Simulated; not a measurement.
**Energy ranking of InGaO structures**

These are results of an electronic-structure code, DFT PBE, scalar-relativistic, plane waves, PAW, not measurements. All cells share a 420 eV cutoff and Γ-centred k meshes spaced at most about 0.3 Å⁻¹ (about 0.25 or finer for metals, 2π included). No spin polarisation.

Energies over the elements count from the elements' standard structures at the same level (O₂ as a molecule), with no fitted energy shifts.

These are static total energies at zero pressure. Only the structures computed here compete, so a lower one can exist. The k mesh leaves some 4 meV/atom of noise in the energy of each metallic cell. Weakly bound directions are ill-defined at this level, which has no dispersion term (P-3m1, P3m1, R3m, P6_3/mmc at 19.7 Å³/atom, P-6m2 at 19.8 Å³/atom and others), and this can change margins and order among such cells.

Invented guesses were relaxed alike, and ends that match in structure were merged. ΔE counts from the first row. Coordination counts O atoms around Ga and In (those within 1.25 times the shortest such distance or 1.15 times the sum of covalent radii, 1.27 where that leaves under three; a plus sign parts nearer from farther groups; the shortest distance is added where it exceeds 1.18 times the sum of covalent radii). The ends were matched against large subsets of the Crystallography Open Database and the Materials Project, so a missing match doesn't prove that a structure is unreported.

```csv
#,reached from,type and space group,atoms,Å³/atom,coordination,ΔE (meV/atom),gap on mesh (eV),in databases
1,a cell proposed by chemical analogy,P-3m1 (No. 164),6,20.6,"In 3 from 4.2 Å, Ga 3",0,0.00,no match
2,a cell proposed by chemical analogy,P3m1 (No. 156),3,19.9,"In 6 from 3.9 Å, Ga 3",129,0.00,no match
3,a cell proposed by chemical analogy,R3m (No. 160),3,19.3,"In 1+3 from 3.4 Å, Ga 3",141,0.00,no match
4,DyCuSi type (P6_3/mmc),P6_3/mmc (No. 194),6,19.7,"In 6 from 3.6 Å, Ga 3",329,0.00,no match
5,SrSiNi type (P-6m2),P-6m2 (No. 187),3,19.8,"In 6 from 3.5 Å, Ga 3",338,0.00,no match
6,TbCoC type (Pmmm),Pmmm (No. 47),3,21.1,"In 4 from 2.9 Å, Ga 2",497,0.00,no match
7,SrAlGe type (P-6m2),P-6m2 (No. 187),3,20.5,"In 3, Ga 6 from 3.3 Å",512,0.00,no match
8,PrSbPd type (P6_3/mmc),P6_3/mmc (No. 194),6,21.2,"In 3, Ga 6 from 3.4 Å",537,0.00,no match
9,random cell,P4/mmm (No. 123),3,21.5,"In 8 from 3.5 Å, Ga 2",551,0.00,no match
10,random cell,P4/mmm (No. 123),3,23.4,"In 2, Ga 8 from 3.6 Å",794,0.00,no match
```

The lowest: Space group P-3m1 (No. 164), trigonal, a = 3.143 Å, c = 14.448 Å. In has 6 In at 3.14 Å and 3 In at 3.47 Å; Ga is surrounded by 3 O at 1.96 Å and 1 Ga at 2.52 Å; around O lie 3 Ga at 1.96 Å. Its energy over the elements is −0.90 eV/atom. A negative formation energy is needed for stability but isn't enough: competing phases decide. An observed structure of this formula, if there is one, may be missing.

```cif
data_structure
_symmetry_space_group_name_H-M 'P-3m1'
_symmetry_Int_Tables_number 164
_cell_length_a 3.1432
_cell_length_b 3.1432
_cell_length_c 14.4479
_cell_angle_alpha 90.000
_cell_angle_beta 90.000
_cell_angle_gamma 120.000
_cell_volume 123.62
loop_
_atom_site_label
_atom_site_type_symbol
_atom_site_symmetry_multiplicity
_atom_site_Wyckoff_symbol
_atom_site_fract_x
_atom_site_fract_y
_atom_site_fract_z
_atom_site_occupancy
In1 In 2 d 0.33333 0.66667 0.60223 1
Ga1 Ga 2 c 0.00000 0.00000 0.08712 1
O1 O 2 d 0.33333 0.66667 0.13747 1
```

The second: Space group P3m1 (No. 156), trigonal, a = 3.132 Å, c = 7.017 Å. In has 6 In at 3.13 Å and 3 Ga at 3.19 Å; around Ga lie 3 O at 1.96 Å, 6 Ga at 3.13 Å and 3 In at 3.19 Å; around O lie 3 Ga at 1.96 Å. Counting O atoms around Ga and In, the first has In 3 from 4.2 Å, Ga 3 and the second has In 6 from 3.9 Å, Ga 3. Cells relaxed within their symmetry can be saddle points.

Space group P3m1 (No. 156). a = 3.132 Å, b = 3.132 Å, c = 7.017 Å, α = 90.00°, β = 90.00°, γ = 120.00°
```tsv
atom	site	symmetry	x	y	z
In	1b	3m.	0.3333	0.6667	0.3983
Ga	1c	3m.	0.6667	0.3333	0.7735
O	1a	3m.	0.0000	0.0000	0.8832
```

Some candidate types were left out of the draw beforehand, so a known form may be missing.
